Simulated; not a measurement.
Relaxed hypothetical WSe2 (rutile):

```
CELL_PARAMETERS angstrom
      6.14462     0.00000     0.00000
      0.00000     6.14462     0.00000
      0.00000     0.00000     3.40221
ATOMIC_POSITIONS crystal
  W  0.50000 0.50000 0.50000
  W  0.00000 0.00000 0.00000
  Se 0.78735 0.78735 0.50000
  Se 0.28735 0.71265 0.00000
  Se 0.71265 0.28735 0.00000
  Se 0.21265 0.21265 0.50000
```

In each cell atom 1 (W, nearest neighbour Se at 2.497 Å; its periodic images, 3.4 Å or more away, move with it) moves by s·(0.000, 0.000, 1.000) (along Cartesian z), the rest being held.

These are r2SCAN (plane waves to 500 eV, PAW, scalar-relativistic) values and carry that method's errors. k mesh 6×6×11 (Γ-centred), Fermi-Dirac smearing 0.05 eV. E stands for the smeared free energy. With partly filled bands, energies and forces of such displacements shift with the k mesh and the smearing. Spin-orbit coupling is left out, though W is heavy. WSe2 is run without spin polarisation. WSe2 was placed on the rutile prototype; in this space group it isn't among the measured cells at hand, so it is a hypothetical phase, unless it forms under other conditions; the measured ambient cells at hand have space group No. 194. WSe2 was relaxed with its symmetry unable to fall, on a denser k mesh (8×8×14); on the mesh used here the undisplaced cell therefore keeps forces on Se of 0.022 eV/Å along each of x and y in size (Se3: (0.022, 0.022, 0.000), Se4: (0.022, -0.022, 0.000)), which are an artefact of the mesh and are contained in the forces below. ΔE is measured from the undisplaced structure.

Successive frames, forces in eV/Å:

```json
[
 {"frame": "s = 0.200 Å", "ΔE (eV/cell)": "0.190", "F on W1": "(0.000, 0.000, -1.930)", "F on W2": "(0.000, 0.000, 0.567)", "F on Se3": "(0.036, 0.036, -0.034)", "F on Se4": "(-0.302, 0.302, 0.716)", "F on Se5": "(0.302, -0.302, 0.716)", "F on Se6": "(-0.036, -0.036, -0.034)"},
 {"frame": "s = 0.150 Å", "ΔE (eV/cell)": "0.106", "F on W1": "(0.000, 0.000, -1.417)", "F on W2": "(0.000, 0.000, 0.450)", "F on Se3": "(0.031, 0.031, -0.030)", "F on Se4": "(-0.159, 0.159, 0.513)", "F on Se5": "(0.159, -0.159, 0.513)", "F on Se6": "(-0.031, -0.031, -0.030)"},
 {"frame": "s = 0.100 Å", "ΔE (eV/cell)": "0.047", "F on W1": "(0.000, 0.000, -0.943)", "F on W2": "(0.000, 0.000, 0.301)", "F on Se3": "(0.026, 0.026, -0.016)", "F on Se4": "(-0.058, 0.058, 0.337)", "F on Se5": "(0.058, -0.058, 0.337)", "F on Se6": "(-0.026, -0.026, -0.016)"}
]
```

Task: What are the energy and the forces in the next frame, s = 0.050 Å?

Result: ΔE (eV/cell) = 0.012.

| atom | Fx | Fy | Fz |
|---|---|---|---|
| W1 | 0.000 | 0.000 | -0.472 |
| W2 | 0.000 | 0.000 | 0.151 |
| Se3 | 0.023 | 0.023 | -0.007 |
| Se4 | 0.002 | -0.002 | 0.168 |
| Se5 | -0.002 | 0.002 | 0.168 |
| Se6 | -0.023 | -0.023 | -0.007 |

(A displaced cell: forces are minus the slopes of the energy, force constants its curvatures, and phonons follow from these.)
